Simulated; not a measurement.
FeBiO3:
```xyz
10
Lattice="-2.8673 3.6948 2.9915 2.8673 -3.6948 2.9915 2.8673 3.6948 -2.9915" Properties=species:S:1:pos:R:3 pbc="T T T"
Bi     0.0000     5.5422     0.6812
Fe     2.8673     0.0000     0.2712
O      2.8673     1.8474    -0.1373
O      1.3216     3.6948     1.3767
O      1.5458     0.0000     4.3682
Bi     0.0000     1.8474     0.6812
Fe     0.0000     0.0000     3.2627
O      0.0000     1.8474     2.8542
O      1.3216     0.0000     1.3767
O      4.4131     0.0000     1.3767
```
Starting moments (μB, in the order of the atoms Bi Fe O O O Bi Fe O O O): 0.0 3.6 0.0 -0.2 -0.2 0.0 -3.6 0.0 0.2 0.2.

Cartesian axes are those of the cell as given.

Give the high-frequency dielectric tensor and the Born effective charge tensors of the independent atoms from DFPT, plane-wave PAW PBEsol.


ε∞:
```
12.0  0.00  0.00
0.00  17.2  0.00
0.00  0.00  9.10
```
Z* of atom 1 (Bi), rows: field, columns: displacement, in e:
```
4.35  0.00  0.00
0.00  5.86  0.00
0.00  0.00  3.40
```
Z* of atom 2 (Fe), rows: field, columns: displacement, in e:
```
4.49  0.00  0.00
0.00  3.84  0.00
0.00  0.00  3.05
```
Z* of atom 3 (O), rows: field, columns: displacement, in e:
```
-1.66   0.00   0.00
 0.00  -3.29   0.00
 0.00   0.00  -2.48
```
Z* of atom 4 (O), rows: field, columns: displacement, in e:
```
-3.59   0.00   0.53
 0.00  -3.20   0.00
 0.55   0.00  -1.99
```


Space group Amm2. The start of the workflow was typed in or built on a structure type; neither database checked (COD, Materials Project) lists it. It is not the phase usual at ambient conditions (space group No. 161). Symmetry was held in the PBEsol relaxation, as lowered by the spin order; its stability against distortions is not shown here. Magnetic state: antiferromagnetic, chosen from 5 collinear starts compared on coarse meshes (ties went to the first, and starts can fall back to one state), not a proven ground state. No Hubbard U is applied. Scalar-relativistic: spin–orbit coupling is off unless named, which matters more the heavier the elements.

Potentials: the earlier of the program's two PAW sets. The files were generated under PBE; for other functionals the program regenerates the frozen cores, and for LDA and PBEsol the local potential too.
